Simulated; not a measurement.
**Polymorphs and borrowed structures of LiScF₄**

LiScF₄ was placed in 8 structures, taken from a database of computed structures, borrowed from other compounds or built from prototypes, and relaxed with PBEsol and then r2SCAN+rVV10, symmetry kept. Energies are static, from a final single point; gaps are the least over its mesh and special points. Computed values for non-magnetic cells; some structures come from databases, others from prototypes and may be hypothetical.

| start | ends in | volume (Å³/atom) | energy, r2SCAN+rVV10 (meV/atom) | gap, r2SCAN+rVV10 (eV) | shaken (PBEsol) |
| --- | --- | --- | --- | --- | --- |
| VBO4 type (No. 82) | I-4 | 11.20 | 233 | 6.64 | falls 147 meV |
| AlSbO4 type (No. 65) | Cmmm | 11.37 | 56 | 6.65 | returns (6 atoms) |
| database cell I4_1/a (12 atoms) | I4_1/a | 10.23 | 0 | 7.04 | not tested |
| NdInCu4 type (No. 216) | F-43m | 10.40 | 2086 | 0.63 | falls 1945 meV |
| CuTeO4 type (No. 65) | Cmmm | 11.37 | 56 | 6.64 | returns (6 atoms) |
| BaSrI4 type (No. 166) | R-3m | 10.86 | 130 | 6.62 | falls 4 meV |
| NaHoF4 type (No. 123) | P4/mmm | 10.32 | 89 | 6.03 | falls 4 meV |
| InPS4 type (No. 82) | I-4 | 11.19 | 233 | 6.63 | falls 147 meV |

Energies count from the lowest cell; the last column tells what a randomly displaced small cell does when relaxed without symmetry, which tests only the distortions that fit it.

Of the symmetric cells the lowest is the one started from database cell I4_1/a (12 atoms), which ends in I4_1/a (No. 88), 56 meV an atom below the next (AlSbO4 type (No. 65)). Other structures, not tried here, could lie lower.

The start from CuTeO4 type (No. 65) relaxes into the same structure as AlSbO4 type (No. 65). The start from VBO4 type (No. 82) relaxes into the same structure as InPS4 type (No. 82). The falls are PBEsol's, in meV an atom on the shaken cell's own mesh; a cell that falls isn't a minimum, and its place in the table may change once it distorts.

The cells in order of energy (the first three):
- database cell I4_1/a (12 atoms): I4_1/a, 10.23 Å³ an atom. Li is surrounded by 4 F at 1.85 Å; Sc is surrounded by 8 F at 2.08–2.18 Å; F is surrounded by 1 Li at 1.85 Å and 2 Sc at 2.08–2.18 Å.
- AlSbO4 type (No. 65): Cmmm, 11.37 Å³ an atom. Li is surrounded by 6 F at 1.98–2.06 Å; Sc is surrounded by 6 F at 1.96–2.05 Å; F is surrounded by 1 Sc at 1.96 Å and 2 Li at 2.06 Å; F is surrounded by 1 Li at 1.98 Å and 2 Sc at 2.05 Å.
- NaHoF4 type (No. 123): P4/mmm, 10.32 Å³ an atom. Li is surrounded by 8 F at 2.19 Å; Sc is surrounded by 8 F at 2.13 Å; F is surrounded by 2 Sc at 2.13 Å and 2 Li at 2.19 Å.

The lowest symmetric cell:
```
CELL_PARAMETERS angstrom
-2.47437 2.47437 5.01090
2.47437 -2.47437 5.01090
2.47437 2.47437 -5.01090
ATOMIC_POSITIONS crystal
Li 0.00000 0.00000 0.00000
Li 0.75000 0.25000 0.50000
Sc 0.25000 0.75000 0.50000
Sc 0.50000 0.50000 0.00000
F 0.25628 0.36721 0.46266
F 0.90455 0.79362 0.53734
F 0.11721 0.15455 0.61093
F 0.63279 0.09545 0.88907
F 0.20638 0.74372 0.11093
F 0.84545 0.45638 0.96266
F 0.54362 0.50628 0.38907
F 0.49372 0.88279 0.03734
```

Wall times with 6 to 12 atoms in the input: r2SCAN+rVV10 single point (8 runs), 13 to 34 s each; PBEsol relaxation (15 runs), 9.6 s to 12 min each; r2SCAN+rVV10 relaxation (8 runs), 30 s to 2.2 min each. They ran on 2 to 4 threads of various Arm Neoverse and Intel Xeon processors. Launch command of the longest: `dft run input.yaml --threads 2 --pin off --max-ram 2211MiB --backend cpu --events-out ev --progress --plain --runs-dir out`. The times give a sense of scale, and aren't a controlled comparison. The hosts were shared with other jobs. The program was a development build.
